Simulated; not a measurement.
In plane-wave PAW LDA, SnTe in the nearly rock salt structure (R3m) relaxes to a = 4.409 Å, c = 10.808 Å. Sn has 6 nearest neighbours from 3.09 Å (octahedral); Te has 6 nearest neighbours from 3.09 Å (octahedral). Against the elements it lies at -26 kJ/mol of atoms, with no fitted shifts.

Electronic character: no gap, with almost no states at the Fermi level (zero-gap or semimetallic).

The highest mode at Γ lies at 39 cm⁻¹.

The cell lies within 0.15 Å of space group Fm-3m (rock salt), so the lower symmetry may be a remainder of the relaxation. The LDA relaxation kept the symmetry of its start; of distortions, only those at the zone centre were tested. As this level gives no gap, phonon frequencies hold no LO–TO term and depend on the k-mesh and smearing (Fermi–Dirac, 0.1 eV here). The references are the lowest solids computed at this level, not always the standard phases. Spin–orbit coupling is left out wherever it is not named.

Potentials: the later of the program's two PAW sets.
